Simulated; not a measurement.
An input:

Input:
```yaml
crystal:
  lattice:
    - [0.0, 2.783459197, 2.783459197]
    - [2.783459197, 0.0, 2.783459197]
    - [2.783459197, 2.783459197, 0.0]
  atoms:
    - { symbol: Li, position: [0.75, 0.75, 0.75] }
    - { symbol: Li, position: [0.25, 0.25, 0.25] }
    - { symbol: S, position: [0.0, 0.0, 0.0] }
kpoints:
  mp_grid: { grid: [9, 9, 9] }
basis: { xc_grid: 2 }
hamiltonian:
  xc: lda
  pseudopotentials: { kind: paw }
scf:
  occupations: { method: gaussian, width: 0.01 }
relax:
  f_tol: 0.002
  max_steps: 60
  cell: { stress_tol: 0.015 }
output: { eigenvalues: true }
```

Q: How many symmetry operations and irreducible k-points will the run report?

A: 48 operations, 35 of 729 k-points.

Q: With a cutoff of 420 eV, how many plane waves at Γ?

A: 869.

It took around 4 core-seconds (rough) on shared server cores.

Space group Fm-3m (anti-fluorite). Symmetry was held in the LDA relaxation.

Potentials: the later of the program's two PAW sets.

The program is a plane-wave DFT code.
